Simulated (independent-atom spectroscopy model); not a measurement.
**Electron backscattering and penetration of K₂La₂Ti₃O₁₀**

Material: K₂La₂Ti₃O₁₀, density 4.765 g/cm³ (from a DFT-relaxed cell). Monte Carlo simulation with 6000 electron tracks, free-atom Dirac elastic cross sections and the Joy-Luo stopping power; no straggling, secondaries or channelling.

Beam tilt 70° from the normal.

| beam (keV) | backscatter coefficient | mean exit energy / beam energy | depth holding 99 % of tracks (nm) | median deposition depth (nm) | radius holding 90 % of exits (nm) |
| --- | --- | --- | --- | --- | --- |
| 3 | 0.54 | 0.76 | 77 | 17 | 52 |
| 5 | 0.55 | 0.78 | 170 | 39 | 110 |
| 30 | 0.57 | 0.82 | 3300 | 850 | 2000 |

Run: 1.1 s of CPU time on 1 thread of Intel(R) Xeon(R) Processor @ 2.60GHz (shared host), peak memory 0.87 GiB.
